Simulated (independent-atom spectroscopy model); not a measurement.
## Ion backscattering of AlNiF₅

Material: AlNiF₅, density 3.676 g/cm³ (from a DFT-relaxed cell). Simulated ion backscattering from a thin film (Rutherford cross sections with L'Ecuyer screening, mean atomic weights, no energy loss or resonances); ideal resolution, and atoms about as light as the ion give no peak.

Conditions: 1 MeV ⁴He ions, scattering angle 150°.

| energy (keV) | assignment | relative intensity | kinematic factor | cross section (b/sr) |
| --- | --- | --- | --- | --- |
| 450 | F | 48.4 | 0.4498 | 0.445 |
| 572 | Al | 21.0 | 0.5724 | 0.965 |
| 775 | Ni | 100.0 | 0.7750 | 4.59 |

Q: How do the shares of the listed intensity compare with the atomic fractions?

A: Ni: 59.0 % of the intensity, 14.3 % of the atoms; F: 28.6 % of the intensity, 71.4 % of the atoms; Al: 12.4 % of the intensity, 14.3 % of the atoms. The Rutherford cross section grows roughly as Z².
